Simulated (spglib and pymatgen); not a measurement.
Film: ZrS2, P-3m1 (No. 164), a = b = 3.6914 Å, c = 6.0411 Å, α = β = 90.00°, γ = 120.00°.

Substrate: GaAs, F-43m (No. 216), a = b = c = 5.7502 Å, α = β = γ = 90.00°; face (001).

Problem. How well do low-index faces of ZrS2 match GaAs (001)? Give a small common cell within about 3 % in length and 1 % in angle.

Solution. Several could match; the one computed here: lattice matching after Zur and McGill, cells up to 250 Å², about 3 % in length and 1 % in angle, strain as put on the film; geometry alone, chemistry at the interface ignored.

```
film face  film meshes  substrate meshes  area (Å²)  side 1 (Å)  side 2 (Å)  angle (°)  strain 1 (%)  strain 2 (%)
---------  -----------  ----------------  ---------  ----------  ----------  ---------  ------------  ------------
(001)               20                14      231.5       14.66       16.76       70.3          -0.7          -0.9
(100)             none                 –          –           –           –          –             –             –
(110)             none                 –          –           –           –          –             –             –
(012)             none                 –          –           –           –          –             –             –
```

GaAs: Structure: Materials Project mp-2534, relaxed with DFT.

Structure: Materials Project mp-1186, relaxed with DFT. Worked out with spglib and pymatgen to 0.01 Å.
